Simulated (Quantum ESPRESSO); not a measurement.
Ga3AlN4 is taken in the monoclinic space group Pm (No. 6), Pearson symbol mP8. Conventional cell: a = 5.1432 Å, b = 3.1657 Å, c = 5.4796 Å, α = γ = 90.00°, β = 90.04°. N1 on 1b sees 1 Al at 1.895 Å and 3 Ga at 1.948–1.952 Å (tetrahedral). N2 on 1a is surrounded by 2 Al at 1.904 Å and 2 Ga at 1.959–1.962 Å (tetrahedral). N3 on 1a sees 4 Ga at 1.937–1.952 Å (tetrahedral). N4 on 1b is surrounded by 1 Al at 1.900 Å and 3 Ga at 1.943 Å (tetrahedral). Al on 1b has 4 N at 1.895–1.904 Å (tetrahedral). Ga1 on 1b has 4 N at 1.937–1.952 Å (tetrahedral). Ga2 on 1a sees 4 N at 1.937–1.962 Å (tetrahedral). Ga3 on 1a sees 4 N at 1.948–1.959 Å (tetrahedral). (Neighbours: up to the widest gap in distance over summed covalent radii, below 1.35, at either atom; cation-cation contacts left out.)

Cell and atoms were relaxed with PBEsol from Materials Project entry mp-1228943, within its symmetry.

**Question.** What does norm-conserving PBE (Quantum ESPRESSO, 84 Ry, no spin-orbit coupling) give for the electronic structure near the Fermi level?

**Answer.** The PBE gap is direct, 2.45 eV at Γ. Spin-orbit splittings are left out.

The structure is a Materials Project entry; no match was found in the copy of COD used, and its stability was not checked.
